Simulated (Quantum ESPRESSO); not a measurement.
# Computed records: GaSi2Ge4N (made-up cell), B4CN2O (made-up cell)

Computed with Quantum ESPRESSO 7.5. Calculation on a made-up crystal cell, not a measurement: periodic Kohn-Sham density functional theory in plane waves with PseudoDojo standard norm-conserving scalar-relativistic pseudopotentials, each functional with its own files (v0.5 for PBE, v0.4.1 for LDA and PBEsol), no spin polarisation, no spin-orbit coupling, atoms not relaxed, stress positive in tension, energies less a fixed whole-eV offset for each atom's element; levels are Kohn-Sham levels at fractions of this cell's reciprocal vectors, counted from the reference band (half the neutral cell's valence electrons, rounded up) at Gamma; error bars cover cutoff and k-mesh only, not smearing or the files; added strain carries the atoms with the cell, and shear is the tensor component; each bar is the largest change over components, and at least 0.002 eV, 0.002 eV per angstrom or 0.02 GPa; energies are for the whole cell, and the offsets were chosen from early runs and are not element reference energies.

Common to all runs: functional pbe; cutoff 1143 eV; scf tolerance 1e-07 eV; electrons removed 0.

```yaml
- entry: 1
  formula: GaSi2Ge4N
  kind: "made-up cell"
  unstrained_structure:
    cell_angstrom: [[5.754, 0.0, 0.0], [0.0, 5.754, 0.0], [0.0, 0.0, 5.754]]
    atoms_fractional:
      - [Ge, 0.00942, 0.00935, -0.01321]
      - [Ge, -0.01105, 0.50367, 0.48938]
      - [Ga, 0.47718, 0.00023, 0.52089]
      - [Ge, 0.5001, 0.50137, 0.00386]
      - [Ge, 0.2436, 0.24065, 0.24939]
      - [Si, 0.2427, 0.72614, 0.75405]
      - [Si, 0.72829, 0.23486, 0.75754]
      - ["N", 0.74835, 0.77138, 0.25203]
  given:
    lattice_type: "zincblende/diamond"
    "fermi_dirac_smearing [eV]": 0.1
    added_strain_kind: "shear xy"
    added_strain: -0.0052
    k_mesh: "6 x 6 x 6, shifted by half a step"
    structure_shown: "before the added strain of -0.0052"
    atom_site: [1, 2, 3, 4, 5, 6, 7, 8]
    "atom_energy_offset [eV]": [-2430, -2430, -2080, -2430, -2430, -115, -115, -283]
  results:
    "free_energy_less_offsets [eV]": 1.186
    "smearing_term_minus_ts [eV]": -0.06155
    scf_iterations: 11
    "pressure [GPa]": -6.767
    "stress_xx [GPa]": 6.723
    "stress_yy [GPa]": 7.136
    "stress_zz [GPa]": 6.441
    "stress_yz [GPa]": -0.7567
    "stress_xz [GPa]": -1.149
    "stress_xy [GPa]": -0.9208
    force_site: [1, 2, 3, 4, 5, 6, 7, 8]
    "force_x [eV/angstrom]": [-1.184, -1.196, 0.4815, 0.8309, 0.3301, -0.1189, 0.7325, 0.1243]
    "force_y [eV/angstrom]": [-1.276, 0.3179, -0.8166, 0.5485, 0.4851, 0.6095, 0.7883, -0.6569]
    "force_z [eV/angstrom]": [0.2515, -0.325, -0.744, 0.7113, 0.4869, -0.09418, -0.2042, -0.08231]
    "error_bar_energy [eV]": 0.002
    "error_bar_stress [GPa]": 0.02
    "error_bar_force [eV/angstrom]": 0.01032
    error_bars_from: "tighter rerun of a related cell"
- entry: 2
  formula: B4CN2O
  kind: "made-up cell"
  unstrained_structure:
    cell_angstrom:
      - [2.5442, 0.0055, -0.0021]
      - [0.0096, 4.4557, -0.0189]
      - [-0.0034, -0.0178, 4.2432]
    atoms_fractional:
      - [B, -0.01877, 0.01203, 0.02154]
      - [B, 0.48836, 0.5052, 0.01159]
      - [B, 0.47715, 0.17294, 0.50626]
      - [B, 0.00914, 0.66773, 0.49072]
      - [C, -0.01671, -0.01026, 0.37518]
      - ["N", 0.51035, 0.51797, 0.38284]
      - [O, 0.49973, 0.15238, 0.87736]
      - ["N", 0.01431, 0.68183, 0.89438]
  given:
    lattice_type: wurtzite
    "fermi_dirac_smearing [eV]": 0.025
    added_strain_kind: zz
    added_strain: 0.0069
    k_mesh: "7 x 4 x 4, shifted by half a step"
    structure_shown: "before the added strain of 0.0069"
    atom_site: [1, 2, 3, 4, 5, 6, 7, 8]
    "atom_energy_offset [eV]": [-79, -79, -79, -79, -163, -283, -452, -283]
  results:
    "free_energy_less_offsets [eV]": -5.691
    "smearing_term_minus_ts [eV]": 0.0
    scf_iterations: 12
    "pressure [GPa]": 12.06
    "stress_xx [GPa]": -20.15
    "stress_yy [GPa]": -8.038
    "stress_zz [GPa]": -7.984
    "stress_yz [GPa]": -1.016
    "stress_xz [GPa]": -0.6971
    "stress_xy [GPa]": 1.378
    force_site: [1, 2, 3, 4, 5, 6, 7, 8]
    "force_x [eV/angstrom]": [0.6531, 1.264, 0.9161, -0.117, -0.0537, -0.7609, -0.6044, -1.298]
    "force_y [eV/angstrom]": [-3.357, 2.722, -1.356, 1.111, 4.56, -4.073, 3.303, -2.91]
    "force_z [eV/angstrom]": [0.4629, 1.245, -3.242, 1.365, 2.191, -0.1021, 0.2218, -2.142]
    "error_bar_energy [eV]": 0.002
    "error_bar_stress [GPa]": 0.06512
    "error_bar_force [eV/angstrom]": 0.002783
    error_bars_from: "tighter rerun of a related cell"
```
